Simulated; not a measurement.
Consider the following.

KMgF3:
```cif
data_F3KMg
_chemical_formula_sum 'K1 Mg1 F3'
_space_group_name_H-M_alt 'P 1'
_space_group_IT_number 1
_cell_length_a 4.00539
_cell_length_b 4.00539
_cell_length_c 4.00539
_cell_angle_alpha 90.000
_cell_angle_beta 90.000
_cell_angle_gamma 90.000
loop_
_space_group_symop_operation_xyz
  'x, y, z'
loop_
_atom_site_label
_atom_site_type_symbol
_atom_site_fract_x
_atom_site_fract_y
_atom_site_fract_z
_atom_site_occupancy
K1 K 0.50000 0.50000 0.50000 1
Mg1 Mg 0.00000 0.00000 0.00000 1
F1 F 0.00000 0.50000 0.00000 1
F2 F 0.50000 0.00000 0.00000 1
F3 F 0.00000 0.00000 0.50000 1
```

This is the HSE06-relaxed structure.

**Question.** All from DFT-HSE06 with PAW potentials, unless another level is named. Estimate the smallest direct gap on the standard path.

**Answer.** 9.76 eV.

**Question.** And the band gap?

**Answer.** 9.46 eV (indirect).

**Question.** Give the conduction-band minimum.

**Answer.** at Γ.

**Question.** What about the valence-band maximum?

**Answer.** at R.

Space group Pm-3m (cubic perovskite). The HSE06 relaxation kept the symmetry of its start. The hybrid was solved on a coarse mesh, the path and, where they were found, the r²SCAN edge points; its band edges are the extreme levels among these.

Potentials: the later of the program's two PAW sets.
